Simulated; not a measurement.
ZrO2 (P2_1/c), relaxed and computed with several functionals (plane waves, PAW).

```csv
functional,a (Å),c (Å),V (Å³/atom),gap (eV),ΔH_f (eV/atom)
r²SCAN,___,___,___,___,___
PBE,5.189,5.379,12.02,3.66,-3.40
PBEsol,5.128,5.296,11.63,3.60,-3.47
```

### Question
Some entries are withheld; supply them.

### Answer

- r²SCAN, a (Å): 5.153
- r²SCAN, c (Å): 5.331
- r²SCAN, V (Å³/atom): 11.80
- r²SCAN, gap (eV): 4.16
- r²SCAN, ΔH_f (eV/atom): -3.72

All cells were relaxed under the symmetry of their starts (and spin orders); stability against distortions was not tested throughout. Named crystals with no word on spin ran without spin polarisation. Spin–orbit coupling is left out wherever it is not named.

Potentials: the earlier of the program's two PAW sets. The files were generated under PBE; for other functionals the program regenerates the frozen cores, and for LDA and PBEsol the local potential too.

The program is a plane-wave DFT code.

Formation energies count from the lowest solids of the elements computed at the same level, not from gases.
